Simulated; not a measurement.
Relaxed SrHfO₃ (cubic perovskite):

```
SrHfO3
1.0
    8.13648     0.00000     0.00000
    4.06824     4.06824     0.00000
    0.00000     0.00000     4.06824
Sr Hf O
2 2 6
Direct
  0.00000   0.50000   0.50000
  0.50000   0.50000   0.50000
  0.00000   0.00000   0.00000
  0.50000   0.00000   0.00000
  0.75000   0.50000   0.00000
  0.25000   0.50000   0.00000
  0.25000   0.00000   0.00000
  0.75000   0.00000   0.00000
  0.00000   0.00000   0.50000
  0.50000   0.00000   0.50000
```

A phonon eigenvector at M = (0.5, 0.5, 0.0) is frozen into this cell: atom i moves by Q times the vector below, so Q is the largest atomic displacement, in Å. The cell is held. (q is in reciprocal vectors of the primitive cell; the cell shown is doubled to hold the pattern.)

| atom | x | y | z |
|---|---|---|---|
| O5 | 0.000 | -1.000 | 0.000 |
| O6 | 0.000 | 1.000 | 0.000 |
| O7 | 1.000 | 0.000 | 0.000 |
| O8 | -1.000 | 0.000 | 0.000 |

Atoms not listed stay in place.

All values below come from LDA (plane waves to 420 eV, PAW, scalar-relativistic). k mesh 8×8×8 (Γ-centred), Fermi-Dirac smearing 0.05 eV. Spin-orbit coupling is left out, though Hf is heavy. SrHfO3 is run without spin polarisation. SrHfO3 was relaxed with its symmetry unable to fall.

At one point of the scan the forces (eV/Å) are:

```json
[
 {"atom": "Sr1", "Fx": "0.000", "Fy": "0.000", "Fz": "0.000"},
 {"atom": "Sr2", "Fx": "0.000", "Fy": "0.000", "Fz": "0.000"},
 {"atom": "Hf3", "Fx": "0.000", "Fy": "0.000", "Fz": "0.000"},
 {"atom": "Hf4", "Fx": "0.000", "Fy": "0.000", "Fz": "0.000"},
 {"atom": "O5", "Fx": "0.000", "Fy": "-5.899", "Fz": "0.000"},
 {"atom": "O6", "Fx": "0.000", "Fy": "5.899", "Fz": "0.000"},
 {"atom": "O7", "Fx": "5.899", "Fy": "0.000", "Fz": "0.000"},
 {"atom": "O8", "Fx": "-5.899", "Fy": "0.000", "Fz": "0.000"},
 {"atom": "O9", "Fx": "0.000", "Fy": "0.000", "Fz": "0.000"},
 {"atom": "O10", "Fx": "0.000", "Fy": "0.000", "Fz": "0.000"}
]
```

Task: Which point is it?
A. Q = -0.150 Å
B. Q = -0.180 Å
C. Q = -0.090 Å
D. Q = -0.060 Å

Result: B, Q = -0.180 Å

(For displaced atoms, the force is minus the slope of the energy, and its curvature is a force constant, which sets phonon frequencies.)
